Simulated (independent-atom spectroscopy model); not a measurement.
## Electron backscattering and penetration of BaMnP₂O₇

Material: BaMnP₂O₇, density 4.178 g/cm³ (from a DFT-relaxed cell). Monte Carlo simulation with 6000 electron tracks, free-atom Dirac elastic cross sections and the Joy-Luo stopping power; no straggling, secondaries or channelling.

Beam tilt 30° from the normal.

| beam (keV) | backscatter coefficient | mean exit energy / beam energy | depth holding 99 % of tracks (nm) | median deposition depth (nm) | radius holding 90 % of exits (nm) |
| --- | --- | --- | --- | --- | --- |
| 25 | 0.30 | 0.70 | 3100 | 960 | 1800 |
| 30 | 0.32 | 0.69 | 4100 | 1300 | 2500 |
| 50 | 0.32 | 0.69 | 9900 | 3100 | 6100 |

Run: 3.1 s of CPU time on 1 thread of Intel(R) Xeon(R) Processor @ 2.60GHz (shared host), peak memory 0.87 GiB.
